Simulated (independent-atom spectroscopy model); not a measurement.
## X-ray reflectivity of NiO / Al₂O₃

Simulated: specular X-ray reflectivity by Parratt recursion with Névot-Croce roughness and Henke factors; no beam divergence or background; θ is the grazing angle of incidence, not 2θ. Photon energy 6930.3 eV; layers from the top.

| layer | density (g/cm³) | thickness (nm) | roughness of its top (nm) |
| --- | --- | --- | --- |
| NiO | 6.05 | 7.01 | 0.4 |
| Al₂O₃ | 3.95 | substrate | 0.65 |

```
θ (°)  log₁₀ R
  0.1     0.00
 0.15    -0.01
  0.2    -0.01
 0.25    -0.02
  0.3    -0.03
 0.35    -0.24
  0.4    -0.51
 0.45    -0.75
  0.5    -0.99
 0.55    -1.24
  0.6    -1.50
 0.65    -1.78
  0.7    -2.08
 0.75    -2.38
  0.8    -2.63
 0.85    -2.77
  0.9    -2.80
 0.95    -2.80
    1    -2.79
 1.05    -2.81
  1.1    -2.86
 1.15    -2.93
  1.2    -3.03
 1.25    -3.15
  1.3    -3.30
 1.35    -3.46
  1.4    -3.63
 1.45    -3.78
  1.5    -3.89
 1.55    -3.95
  1.6    -3.97
 1.65    -3.97
  1.7    -3.97
 1.75    -3.99
  1.8    -4.02
 1.85    -4.07
  1.9    -4.15
 1.95    -4.24
    2    -4.34
 2.05    -4.45
```

The reflectivity stays below one half from 0.4° on. Away from its ends the grid shows no minima deeper than 0.02 in log₁₀ R, and log₁₀ R is -4.5 at 2.05°.
